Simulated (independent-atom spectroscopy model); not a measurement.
Ion backscattering of K₃MnCrO₈

Material: K₃MnCrO₈, density 2.715 g/cm³ (from a DFT-relaxed cell). Simulated ion backscattering from a thin film (Rutherford cross sections with L'Ecuyer screening, mean atomic weights, no energy loss or resonances); ideal resolution, and atoms about as light as the ion give no peak.

Conditions: 1 MeV ⁴He ions, scattering angle 170°.

| energy (keV) | assignment | relative intensity | kinematic factor | cross section (b/sr) |
| --- | --- | --- | --- | --- |
| 362 | O | 42.6 | 0.3625 | 0.296 |
| 665 | K | 100.0 | 0.6651 | 1.85 |
| 736 | Cr | 53.6 | 0.7362 | 2.97 |
| 748 | Mn | 58.2 | 0.7485 | 3.23 |

Task: How do the shares of the listed intensity compare with the atomic fractions?

Result: K: 39.3 % of the intensity, 23.1 % of the atoms; Mn: 22.9 % of the intensity, 7.7 % of the atoms; Cr: 21.1 % of the intensity, 7.7 % of the atoms; O: 16.8 % of the intensity, 61.5 % of the atoms. The Rutherford cross section grows roughly as Z².
